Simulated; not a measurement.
Polymorphs of ZrAg, each relaxed with the unnamed program at the PBE level (PAW):

A: P4/nmm
a = 3.4949 Å, b = 3.4949 Å, c = 6.6451 Å, α = 90.00°, β = 90.00°, γ = 90.00°

```csv
atom,site,symmetry,x,y,z
Zr,2c,4mm,0.5000,0.0000,0.1431
Ag,2c,4mm,0.0000,0.5000,0.3854
```

B: Cmcm
a = 2.913 Å, b = 11.600 Å, c = 4.778 Å, α = 90.00°, β = 90.00°, γ = 90.00°

| atom | site | symmetry | x | y | z |
|---|---|---|---|---|---|
| Zr | 4c | m2m | 0.0000 | 0.3358 | 0.2500 |
| Ag | 4c | m2m | 0.0000 | 0.0700 | 0.2500 |

**Question.** Rank these by energy per atom at 0 K (lowest first), as PBE gives it.

**Answer.** A (+0 meV/atom), B (+121 meV/atom)

Typed or built starts, not in the databases checked: B. Standing as an ambient phase not checked: A. All cells were relaxed under the symmetry of their starts (and spin orders); stability against distortions was not tested throughout. Rows with no word on spin ran without spin polarisation. Spin–orbit coupling is left out wherever it is not named.

Energies hold the estimated change up to a 700 eV cutoff; steps of a few meV lie near the error of the meshes.

Potentials: the later of the program's two PAW sets.
